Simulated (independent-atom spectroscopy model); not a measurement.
Hf₅Sn₃: photoelectron survey

Material: Hf₅Sn₃, density 11.896 g/cm³ (from a cell in the Crystallography Open Database). Simulated without chemical shifts from Dirac-Slater cross sections, dipole angular factors and TPP-2M paths; analyser transmission is flat. The TPP-2M gap parameter is set to 0, which shortens the paths if the solid is an insulator. Listed are full shells bound by more than 14 eV, with kinetic energy above 150 eV and area above 1 % of the strongest (a doublet is listed only if both partners pass the cuts on binding and kinetic energy, and then whole if its stronger partner passes 1 %); Auger lines and the 2s levels of N, O and F are left out, and shallow levels are bands in real solids.

Input settings:

```yaml
task: "xps"
elements: ["Hf", "Sn"]
counts: [5, 3]
density: 11.896   # g/cm^3
photon_energy: 1253.6   # eV
source_analyser_angle: 60   # deg
valence_electrons: 32
tpp_gap_parameter: 0.0   # eV
```

Conditions: photon energy 1253.6 eV, 60° between source and analyser.

Peaks as binding energy (eV) (assignment, relative intensity): 14.2 (Hf 4f7/2, 66.6), 15.9 (Hf 4f5/2, 52.4), 23.9 (Sn 4d5/2, 13.8), 24.9 (Sn 4d3/2, 9.6), 29.9 (Hf 5p3/2, 8.7), 38.0 (Hf 5p1/2, 3.9), 64.2 (Hf 5s, 4.2), 83.6 (Sn 4p, 20.0), 137.1 (Sn 4s, 5.8), 211.5 (Hf 4d5/2, 100.0), 220.0 (Hf 4d3/2, 67.7), 380.7 (Hf 4p3/2, 46.6), 438.2 (Hf 4p1/2, 17.7), 484.9 (Sn 3d5/2, 92.3), 493.2 (Sn 3d3/2, 63.0), 538.0 (Hf 4s, 14.9), 714.6 (Sn 3p3/2, 39.3), 756.5 (Sn 3p1/2, 17.7), 884.7 (Sn 3s, 10.8).

Problem. How do the shares of the listed intensity compare with the atomic fractions?

Solution. Hf: 58.4 % of the intensity, 62.5 % of the atoms; Sn: 41.6 % of the intensity, 37.5 % of the atoms. Subshell cross sections and mean free paths differ from peak to peak.
